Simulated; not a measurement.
HfO2 (Pca2_1), relaxed with PBE (plane waves, PAW): a = 5.2943 Å, b = 5.0697 Å, c = 5.1018 Å, α = β = γ = 90.00°.

* **gap (eV)**: 4.37
* **ΔH_f (eV/atom)**: -3.41
* **electron conductivity mass (mₑ)**: 2.1

**Question.** The same phase is relaxed and computed with r²SCAN in the same code. What are the cell and these values now?

**Answer.** a = 5.247 Å, b = 5.031 Å, c = 5.060 Å, α = β = γ = 90.00°.

- gap (eV) = 4.94
- ΔH_f (eV/atom) = -3.75
- electron conductivity mass (mₑ) = 2.0

All cells were relaxed under the symmetry of their starts (and spin orders); stability against distortions was not tested throughout. Rows with no word on spin ran without spin polarisation. Scalar-relativistic: spin–orbit coupling is off unless named, which matters more the heavier the elements.

Potentials: the earlier of the program's two PAW sets.

The program is a plane-wave DFT code.

Formation energies count from the lowest solids of the elements computed at the same level, not from gases.
